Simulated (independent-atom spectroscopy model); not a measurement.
Ion backscattering of MgNi₃B₂

Material: MgNi₃B₂, density 6.26 g/cm³ (from a DFT-relaxed cell). Simulated ion backscattering from a thin film (Rutherford cross sections with L'Ecuyer screening, mean atomic weights, no energy loss or resonances); ideal resolution, and atoms about as light as the ion give no peak.

Conditions: 2.3 MeV ⁴He ions, scattering angle 160°.

| energy (keV) | assignment | relative intensity | kinematic factor | cross section (b/sr) |
| --- | --- | --- | --- | --- |
| 508 | B | 1.6 | 0.2209 | 0.0197 |
| 1207 | Mg | 5.9 | 0.5247 | 0.142 |
| 1765 | Ni | 100.0 | 0.7672 | 0.806 |
